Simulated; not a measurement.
Given:

TiSe₂:
```cif
data_Se2Ti
_chemical_formula_sum 'Se2 Ti1'
_space_group_name_H-M_alt 'P-3m1'
_space_group_IT_number 164
_space_group_name_Hall '-P 3 2"'
_cell_length_a 3.43921
_cell_length_b 3.43921
_cell_length_c 5.80154
_cell_angle_alpha 90.000
_cell_angle_beta 90.000
_cell_angle_gamma 120.000
loop_
_atom_site_label
_atom_site_type_symbol
_atom_site_symmetry_multiplicity
_atom_site_Wyckoff_symbol
_atom_site_fract_x
_atom_site_fract_y
_atom_site_fract_z
_atom_site_occupancy
Se1 Se 2 d 0.33333 0.66667 0.26499 1
Ti1 Ti 1 a 0.00000 0.00000 0.00000 1
```

This is the LDA-relaxed structure.

All from DFT-LDA with PAW potentials, unless another level is named. Predict the electronic character.

metallic (no gap).

Predict the formation energy from the elements (no fitted shifts).

-1.15 eV/atom.

What about the density of states at the Fermi level?

0.32 states/eV per atom (mean over ±0.08 eV).

Symmetry was held in the LDA relaxation; of distortions, only those at the zone centre were tested. The run is not spin-polarised. A crystal of weakly bound layers computed without a dispersion correction: the cell and the soft elastic constants depend strongly on that. The references are the lowest solids computed at this level, not always the standard phases. Spin–orbit coupling is left out wherever it is not named.

Potentials: the later of the program's two PAW sets.
